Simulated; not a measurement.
# CsCmO2 in the NaFeO2-type structure

The computed numbers are results of PBE, scalar-relativistic (collinear spin) in a plane-wave PAW code at 420 eV, 8×4×8 k-mesh, Gaussian smearing of 0.05 eV. The datasets are the program's generated set soft_2.

```xyz
8
Lattice="1.8349 1.0594 6.9317 -3.6698 2.1188 13.8634 0.0000 -2.1188 6.9317" Properties=species:S:1:pos:R:3 pbc="T T T"
Cs    0.0000    0.0000   10.3976
Cm    0.0000    0.0000    0.0000
O     0.0000    0.0000    5.7617
O     0.0000    0.0000   15.0335
Cs   -1.8349    1.0594   17.3293
Cm   -1.8349    1.0594    6.9317
O    -1.8349    1.0594   12.6934
O    -1.8349    1.0594   21.9652
```

The structure was built from a prototype; whether the compound forms in it isn't claimed.

Starting moments: Cm 7.0 μB on each such atom, all parallel.

The run ends ferromagnetic, with site spin moments Cm 6.38 μB.

The cell above (space group R-3m at a tolerance of 0.05 Å) comes from a relaxation within its symmetry on a finer mesh. All atoms were then moved at random (spread 0.05 Å) and the cell was relaxed without symmetry at fixed volume.

Q: What does it relax into?

A: It returns: the energy ends within 0.1 meV/atom of the undisturbed cell and space group R-3m is found again (tolerance 0.05 Å). The test covers only distortions that fit this cell.

```csv
"step (a selection, trial steps included)",E − E(end) (meV/atom)
1,17.5
2,54.3
3,1.2
4,0.1
5,0.0
6,0.0
```

No spin–orbit coupling, a notable omission for heavy elements. The program warned that another magnetic order may lie lower. Site moments are of spin, integrated over atomic spheres. Only parallel moments were tried, so the real magnetic order may be another.

Wall times with 8 atoms in the input, where recorded: PBE single point, 2.5 min; PBE fixed-volume relaxation, 30 min. They ran on 2 threads of Arm Neoverse N1. Launch command: `dft run input.yaml --threads 2 --pin off --max-ram 3072MiB --backend cpu --events-out ev --progress --plain --runs-dir out`. The times give a sense of scale, and aren't a controlled comparison. The hosts were shared, and the program was a development build.
